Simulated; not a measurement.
The relaxed structure here is a generated cell of HgTe: the first start was made by placing the elements on the sites of a structure type, and the end was not matched to a known phase here, so it may be hypothetical. Known forms of HgTe include space group No. 216.

One stationary structure of HgTe. Space group R-3m (No. 166). Calculation: r2SCAN (plane waves to 500 eV, PAW, scalar-relativistic).

```cif
data_HgTe
_chemical_formula_sum 'Hg1 Te1'
_space_group_name_H-M_alt 'P 1'
_space_group_IT_number 1
_cell_length_a 7.05963
_cell_length_b 7.05963
_cell_length_c 7.05963
_cell_angle_alpha 26.046
_cell_angle_beta 26.046
_cell_angle_gamma 26.046
loop_
_space_group_symop_operation_xyz
  'x, y, z'
loop_
_atom_site_label
_atom_site_type_symbol
_atom_site_fract_x
_atom_site_fract_y
_atom_site_fract_z
_atom_site_occupancy
Hg1 Hg 0.00000 0.00000 0.00000 1
Te1 Te 0.50000 0.50000 0.50000 1
```

```yaml
volume_per_atom: 29.88 Å³
band_gap: no gap (metallic)
Density of states at the Fermi level: about 0.79 states/eV/atom (0.05 eV Fermi–Dirac broadening, 17×17×17 k-mesh)
shortest_distances: Te–Te 3.18 Å; Hg–Hg 3.18 Å
k-mesh: 17×17×17
```

Band energies at high-symmetry points (eV from the Fermi level; labels of this space group; no spin-orbit coupling), from −5 eV up to 3.3 eV:

```json
[
 {"point": "Γ", "energies": "-4.28"},
 {"point": "T", "energies": "-2.13 1.21"},
 {"point": "H2", "energies": "-4.37 -3.86 -0.42 0.22"},
 {"point": "H0", "energies": "-4.37 -3.86 -0.42 0.22"},
 {"point": "L", "energies": "-1.09 0.31 0.57 1.43"},
 {"point": "S0", "energies": "-4.28 -3.98 -0.33 0.18"},
 {"point": "S2", "energies": "-4.28 -3.98 -0.33 0.18"},
 {"point": "F", "energies": "-1.41 -0.53 1.40 1.59"}
]
```

No spin polarisation in the result.

The run could not lose the symmetry of its start: the end is stationary, and may be a saddle point rather than a minimum.

All atoms sit on sites fixed by symmetry, so only the cell could relax.
